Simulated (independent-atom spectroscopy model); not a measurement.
## LaVGe₃: ion backscattering

Material: LaVGe₃, density 7.024 g/cm³ (from a DFT-relaxed cell). Simulated ion backscattering from a thin film (Rutherford cross sections with L'Ecuyer screening, mean atomic weights, no energy loss or resonances); ideal resolution, and atoms about as light as the ion give no peak.

Input settings:

```yaml
task: "rbs"
elements: ["La", "V", "Ge"]
counts: [1, 1, 3]
density: 7.024   # g/cm^3
ion: "He"
ion_energy: 1.0   # MeV
scattering_angle: 165   # deg
```

Conditions: 1 MeV ⁴He ions, scattering angle 165°.

| energy (keV) | assignment | relative intensity | kinematic factor | cross section (b/sr) |
| --- | --- | --- | --- | --- |
| 734 | V | 16.4 | 0.7338 | 2.78 |
| 805 | Ge | 95.3 | 0.8050 | 5.40 |
| 893 | La | 100.0 | 0.8929 | 17.0 |

Q: How do the shares of the listed intensity compare with the atomic fractions?

A: La: 47.3 % of the intensity, 20.0 % of the atoms; Ge: 45.0 % of the intensity, 60.0 % of the atoms; V: 7.7 % of the intensity, 20.0 % of the atoms. The Rutherford cross section grows roughly as Z².
